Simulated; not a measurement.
ZnO:
```yaml
crystal:
  lattice:
    - [0.00000, 2.13251, 2.13251]
    - [2.13251, 0.00000, 2.13251]
    - [2.13251, 2.13251, 0.00000]
  atoms:
    - { symbol: Zn, position: [0.50000, 0.50000, 0.50000] }
    - { symbol: O, position: [0.00000, 0.00000, 0.00000] }
```

Relaxed with PBEsol. The unnamed program at the PBEsol level (PAW) gives a gap of 0.87 eV.

### Question
What gap does HSE06 give on the same cell (PAW)?

### Answer
2.75 eV, 1.87 eV more. The hybrid was solved on a coarser mesh and at special points; its gap is the smallest among all of these.

```json
[
 {"k": "Γ", "v1 PBEsol": "-1.44", "c1 PBEsol": "0.87", "v1 HSE06": "-1.24", "c1 HSE06": "2.75"},
 {"k": "X", "v1 PBEsol": "-2.90", "c1 PBEsol": "4.19", "v1 HSE06": "(withheld)", "c1 HSE06": "(withheld)"},
 {"k": "L", "v1 PBEsol": "0.00", "c1 PBEsol": "5.30", "v1 HSE06": "(withheld)", "c1 HSE06": "(withheld)"},
 {"k": "W", "v1 PBEsol": "-2.17", "c1 PBEsol": "6.85", "v1 HSE06": "(withheld)", "c1 HSE06": "(withheld)"},
 {"k": "K", "v1 PBEsol": "-1.49", "c1 PBEsol": "6.04", "v1 HSE06": "(withheld)", "c1 HSE06": "(withheld)"}
]
```

### Question
Top valence (v1) and lowest conduction level (c1) in eV from each method's valence maximum (which need not be a listed point): supply the withheld HSE06 values.

### Answer

- K, v1 HSE06: -1.55
- K, c1 HSE06: 8.34
- W, v1 HSE06: -2.28
- W, c1 HSE06: 9.21
- L, v1 HSE06: 0.00
- L, c1 HSE06: 7.29
- X, v1 HSE06: -2.81
- X, c1 HSE06: 6.45

Cost on shared cores: the PBEsol run (SCF on a 11×11×11 mesh, then bands and DOS) very roughly 6 core-seconds, the HSE06 run (SCF on 8×8×8, then a few points) very roughly 50 core-seconds; the tasks are unlike.

Space group Fm-3m (rock salt). This is a known high-pressure phase of the composition, computed here at zero pressure and temperature. Symmetry was held in the PBEsol relaxation; phonons on a q-mesh show no instability.

Potentials: the earlier of the program's two PAW sets. The files were generated under PBE; for other functionals the program regenerates the frozen cores, and for LDA and PBEsol the local potential too.
